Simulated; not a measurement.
Data:

ZnCdS₂:
Space group P-4m2 (No. 115); a = 3.883 Å, b = 3.883 Å, c = 5.589 Å, α = 90.00°, β = 90.00°, γ = 90.00°

```tsv
atom	site	symmetry	x	y	z
Zn	1d	-4m2	0.0000	0.0000	0.5000
Cd	1b	-4m2	0.5000	0.5000	0.0000
S	2g	2mm.	0.5000	0.0000	0.2756
```

This is the LDA-relaxed structure.

**Question.** All from plane-wave PAW LDA, unless another level is named. Estimate the electronic dielectric constant ε∞ (DFPT).

**Answer.** 6.39 (xx = yy), 6.47 (zz).

**Question.** Predict the largest static χ(2) component.

**Answer.** 26 pm/V.

**Question.** Give the Born charges (a third of the trace).

**Answer.** Zn +1.98, Cd +2.08, S -2.03 e.

**Question.** What about the static dielectric constant ε0 (ions relaxed, cell fixed)?

**Answer.** 9.48 (xx = yy), 9.25 (zz).

The first step of the workflow began from a Materials Project structure, measured or hypothetical; the Crystallography Open Database copy checked does not list it. Whether it is the stable phase at ambient conditions was not checked. Symmetry was held in the LDA relaxation; of distortions, only those at the zone centre were tested. Spin–orbit coupling is left out wherever it is not named.

Potentials: the later of the program's two PAW sets.
